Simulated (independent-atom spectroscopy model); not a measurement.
ThBr₄: photoelectron survey

Material: ThBr₄, density 5.769 g/cm³ (from a cell in the Crystallography Open Database). Simulated without chemical shifts from Dirac-Slater cross sections, dipole angular factors and TPP-2M paths; analyser transmission is flat. The TPP-2M gap parameter is set to 0, which shortens the paths if the solid is an insulator. At this photon energy non-dipole terms are ignored and TPP-2M is extrapolated. Listed are full shells bound by more than 14 eV, with kinetic energy above 150 eV and area above 1 % of the strongest (a doublet is listed only if both partners pass the cuts on binding and kinetic energy, and then whole if its stronger partner passes 1 %); Auger lines and the 2s levels of N, O and F are left out, and shallow levels are bands in real solids.

Conditions: photon energy 5414.7 eV, 54.7° between source and analyser.

| binding energy (eV) | assignment | relative intensity |
| --- | --- | --- |
| 16.6 | Th 6p3/2 | 1.3 |
| 24.5 | Th 6p1/2 | 0.70 |
| 27.0 | Br 4s | 2.0 |
| 69.0 | Br 3d5/2 | 2.2 |
| 70.0 | Br 3d3/2 | 1.5 |
| 85.4 | Th 5d5/2 | 7.1 |
| 92.5 | Th 5d3/2 | 5.4 |
| 182.0 | Th 5p3/2 | 7.4 |
| 182.0 | Br 3p3/2 | 16.8 |
| 189.0 | Br 3p1/2 | 9.2 |
| 229.0 | Th 5p1/2 | 3.7 |
| 257.0 | Br 3s | 16.9 |
| 290.0 | Th 5s | 3.1 |
| 333.1 | Th 4f7/2 | 11.4 |
| 342.4 | Th 4f5/2 | 9.3 |
| 675.2 | Th 4d5/2 | 35.8 |
| 712.1 | Th 4d3/2 | 26.6 |
| 966.4 | Th 4p3/2 | 28.0 |
| 1168.0 | Th 4p1/2 | 12.7 |
| 1330.0 | Th 4s | 9.5 |
| 1550.0 | Br 2p3/2 | 99.6 |
| 1596.0 | Br 2p1/2 | 53.8 |
| 1782.0 | Br 2s | 77.3 |
| 3332.0 | Th 3d5/2 | 100.0 |
| 3491.0 | Th 3d3/2 | 70.0 |
| 4046.0 | Th 3p3/2 | 41.2 |
| 4830.0 | Th 3p1/2 | 8.8 |
| 5182.0 | Th 3s | 3.2 |

Q: How do the shares of the listed intensity compare with the atomic fractions?

A: Th: 58.0 % of the intensity, 20.0 % of the atoms; Br: 42.0 % of the intensity, 80.0 % of the atoms. Subshell cross sections and mean free paths differ from peak to peak.
